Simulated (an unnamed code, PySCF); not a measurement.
**ClZn+ (SMILES [Cl][Zn+]): values from several kinds of calculation**

**Molecular properties.** Highest occupied level: -17.77 eV (HF/def2-TZVPD, PySCF) [1]. Highest occupied level: -16.26 eV (M06-2X/def2-TZVPD, PySCF) [2]. Highest occupied level: -13.79 eV (PBE/def2-TZVPD, PySCF) [2]. Highest occupied level: -14.97 eV (PBE0/def2-TZVPD, PySCF) [2]. Highest occupied level: -17.40 eV (ωB97X/def2-TZVPD, PySCF) [1]. Mean static polarisability: 26.3 bohr³ (HF/def2-TZVPD, PySCF) [1]. Mean static polarisability: 30.0 bohr³ (M06-2X/def2-TZVPD, PySCF) [2]. Mean static polarisability: 31.2 bohr³ (PBE/def2-TZVPD, PySCF) [2]. Mean static polarisability: 29.9 bohr³ (PBE0/def2-TZVPD, PySCF) [2]. Mean static polarisability: 29.2 bohr³ (ωB97X/def2-TZVPD, PySCF) [1]. Orbital gap: 9.99 eV (HF/def2-TZVPD, PySCF) [1]. Orbital gap: 5.85 eV (M06-2X/def2-TZVPD, PySCF) [2]. Orbital gap: 1.70 eV (PBE/def2-TZVPD, PySCF) [2]. Orbital gap: 3.87 eV (PBE0/def2-TZVPD, PySCF) [2]. Orbital gap: 8.50 eV (ωB97X/def2-TZVPD, PySCF) [1]. Vertical electron affinity (to the doublet; negative means unbound): 8.81 eV (CCSD(T)/CBS(def2-TZVPPD,def2-QZVPPD), the unnamed code) [3]. Vertical ionisation energy (to the doublet): 17.64 eV (CCSD(T)/CBS(def2-TZVPPD,def2-QZVPPD), the unnamed code) [3].

[1] gas phase, geometry PBE0-D3(BJ)/def2-TZVP. [2] gas phase, geometry B3LYP-D3(BJ)/def2-TZVP. [3] geometry B3LYP-D3(BJ)/def2-TZVP (unnamed code). Frozen core, no spin-orbit coupling.

Read each number with its level of theory.
